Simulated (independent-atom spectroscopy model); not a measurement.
X-ray reflectivity of WS₂ / SrTiO₃

Simulated: specular X-ray reflectivity by Parratt recursion with Névot-Croce roughness and Henke factors; no beam divergence or background; θ is the grazing angle of incidence, not 2θ. Photon energy 10000 eV; layers from the top.

```
 layer  density (g/cm³)  thickness (nm)  roughness of its top (nm)
   WS₂             6.54            3.18                        0.7
SrTiO₃             5.12       substrate                       0.19
```

(θ (°), log₁₀ R): (0.100, -0.02), (0.150, -0.03), (0.200, -0.05), (0.250, -0.18), (0.300, -1.05), (0.350, -1.47), (0.400, -1.78), (0.450, -2.04), (0.500, -2.26), (0.550, -2.47), (0.600, -2.67), (0.650, -2.85), (0.700, -3.04), (0.750, -3.22), (0.800, -3.41), (0.850, -3.60), (0.900, -3.79), (0.950, -3.99), (1.000, -4.20), (1.050, -4.40), (1.100, -4.61), (1.150, -4.80), (1.200, -4.98), (1.250, -5.13), (1.300, -5.25), (1.350, -5.34), (1.400, -5.42), (1.450, -5.48), (1.500, -5.55), (1.550, -5.62), (1.600, -5.70), (1.650, -5.79), (1.700, -5.90), (1.750, -6.02), (1.800, -6.15), (1.850, -6.30), (1.900, -6.47), (1.950, -6.65), (2.000, -6.85), (2.050, -7.06), (2.100, -7.27), (2.150, -7.46), (2.200, -7.58), (2.250, -7.64), (2.300, -7.64), (2.350, -7.61), (2.400, -7.59), (2.450, -7.58), (2.500, -7.58), (2.550, -7.59), (2.600, -7.62), (2.650, -7.65), (2.700, -7.69), (2.750, -7.73), (2.800, -7.78), (2.850, -7.83), (2.900, -7.89), (2.950, -7.94), (3.000, -7.99), (3.050, -8.04)

The reflectivity stays below one half from 0.3° on. Away from its ends the grid shows 1 minimum deeper than 0.02 in log₁₀ R, and log₁₀ R is -8.0 at 3.05°.
